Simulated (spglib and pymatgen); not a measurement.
Given:

```
CELL_PARAMETERS angstrom
      5.74304     0.00000     0.00000
     -2.87152     4.97362     0.00000
      0.00000     0.00000     5.64356
ATOMIC_POSITIONS crystal
  Mo 0.51426 0.48574 0.49264
  Mo 0.02852 0.51426 0.99264
  Mo 0.51426 0.02852 0.49264
  Mo 0.48574 0.51426 0.99264
  Mo 0.97148 0.48574 0.49264
  Mo 0.48574 0.97148 0.99264
  Mo 0.00000 0.00000 0.48566
  Mo 0.00000 0.00000 0.98566
  N  0.83351 0.16649 0.74876
  N  0.66702 0.83351 0.24876
  N  0.83351 0.66702 0.74876
  N  0.16649 0.83351 0.24876
  N  0.33298 0.16649 0.74876
  N  0.16649 0.33298 0.24876
  N  0.66667 0.33333 0.21714
  N  0.33333 0.66667 0.71714
```

Task: Find the space group, the conventional cell and the occupied Wyckoff positions.

Result: Hexagonal, point group 6mm, Pearson symbol hP16; the primitive cell holds 16 atoms. Sites, in one of the equivalent choices of origin:

Space group P6₃mc (No. 186); a = b = 5.743 Å, c = 5.644 Å, α = β = 90.00°, γ = 120.00°

```csv
atom,site,symmetry,x,y,z
Mo,6c,.m.,0.5143,0.0285,0.4926
Mo,2a,3m.,0.0000,0.0000,0.4857
N,6c,.m.,0.1665,0.3330,0.2488
N,2b,3m.,0.6667,0.3333,0.2171
```

Coordinates from mp-2811 of the Materials Project (computed, not measured). (spglib and pymatgen; tolerance 0.01 Å.)
